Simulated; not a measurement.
Input:

MoPt:
```xyz
2
Lattice="0.0000 2.5910 2.5910 2.5910 0.0000 2.5910 2.5910 2.5910 0.0000" Properties=species:S:1:pos:R:3 pbc="T T T"
Pt     0.0000     0.0000     0.0000
Mo     2.5910     2.5910     2.5910
```

This is the PBEsol-relaxed structure.

Q: All from PBEsol (plane waves, PAW), unless another level is named. Give the formation energy from the elements (no fitted shifts).

A: 0.77 eV/atom.

Q: Predict the density of states at the Fermi level.

A: 1.8 states/eV per atom (mean over ±0.08 eV).

Q: Next, the gap with spin–orbit coupling?

A: none (metallic).

Space group Fm-3m (rock salt). The start of the workflow was typed in or built on a structure type; neither database checked (COD, Materials Project) lists it. Its standing as an ambient phase is unchecked. The cell was relaxed with PBEsol under the symmetry of its start; of distortions, only those at the zone centre were tested. No spin polarisation was allowed. Its formation energy is positive at this level, so the cell may be metastable or incomplete. The references are the lowest solids computed at this level, not always the standard phases. Spin–orbit coupling is left out wherever it is not named.

Potentials: the earlier of the program's two PAW sets. The files were generated under PBE; for other functionals the program regenerates the frozen cores, and for LDA and PBEsol the local potential too.
